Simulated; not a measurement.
## Computed properties of ZrO₂

ZrO2:
```
CELL_PARAMETERS angstrom
      5.25689     0.00000     0.00000
      0.00000     5.05007     0.00000
      0.00000     0.00000     5.07055
ATOMIC_POSITIONS crystal
  Zr 0.03127 0.73283 0.74733
  Zr 0.96873 0.26717 0.24733
  Zr 0.46873 0.73283 0.24733
  Zr 0.53127 0.26717 0.74733
  O  0.23185 0.46189 0.50008
  O  0.76815 0.53811 0.00008
  O  0.26815 0.46189 0.00008
  O  0.73185 0.53811 0.50008
  O  0.36714 0.93005 0.60860
  O  0.63286 0.06995 0.10860
  O  0.13286 0.93005 0.10860
  O  0.86714 0.06995 0.60860
```

Space group Pca2_1 (No. 29); conventional cell a = 5.257 Å, b = 5.050 Å, c = 5.071 Å, α = β = γ = 90.00°.

Method: DFT-PBEsol with PAW potentials. Geometry: relaxed at this level of theory. Other levels are named where they apply.

### Cell and energy

```json
{
 "volume_per_atom": "11.22 Å³",
 "density": "6.08 g/cm³",
 "Formation energy from the elements (no fitted shifts)": "-3.46 eV/atom"
}
```

### Electronic structure

```json
{
  "band_gap": "3.86 eV (indirect)",
  "valence_band_maximum": "at Γ",
  "conduction_band_minimum": "off the standard path, at k = (0.255, 0.417, 0.375) in fractions of the reciprocal vectors",
  "smallest_direct_gap_on_the_standard_path": "3.98 eV",
  "electron_effective_mass": "1.2, 2.1, 3.3 mₑ (principal values)",
  "hole_effective_mass": "1.0 along x, 1.9 along z (mₑ)",
  "HSE06 gap on the PBEsol cell": "5.54 eV",
  "Gap with spin–orbit coupling": "3.85 eV"
}
```

Symmetry was held in the PBEsol relaxation. The run is not spin-polarised. The references are the lowest solids computed at this level, not always the standard phases (solids in place of the gases). Spin–orbit coupling is left out wherever it is not named.

Potentials: the earlier of the program's two PAW sets. The files were generated under PBE; for other functionals the program regenerates the frozen cores, and for LDA and PBEsol the local potential too.
